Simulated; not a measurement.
Zr:
Space group P6/mmm (No. 191); a = b = 4.9714 Å, c = 3.1121 Å, α = β = 90.00°, γ = 120.00°

```tsv
atom	site	symmetry	x	y	z
Zr	1a	6/mmm	0.0000	0.0000	0.0000
Zr	2d	-6m2	0.3333	0.6667	0.5000
```

Relaxed with PBEsol.

Q: Decompose the optical modes at the zone centre into irreducible representations, and say which are infrared and Raman allowed.

A: Point group 6/mmm: Γ_opt = A2u + B1g + E1u + E2g. Infrared: A2u, E1u. Raman: E2g.

Q: Assign frequencies (DFPT, PBEsol in a plane-wave PAW code).

A: B1g 66, E1u 132, E2g 146, A2u 147 cm⁻¹.

Subscripts of B labels follow the axes of the standard setting.

This is a known high-pressure phase of the composition, computed here at zero pressure and temperature. Symmetry was held in the PBEsol relaxation; of distortions, only those at the zone centre were tested. No spin polarisation was allowed. As this level gives no gap, phonon frequencies hold no LO–TO term and depend on the k-mesh and smearing (Fermi–Dirac, 0.1 eV here). Axis ratios of metals converge slowly with the k-mesh, so a and c are less sure than the volume.

Potentials: the earlier of the program's two PAW sets. The files were generated under PBE; for other functionals the program regenerates the frozen cores, and for LDA and PBEsol the local potential too.
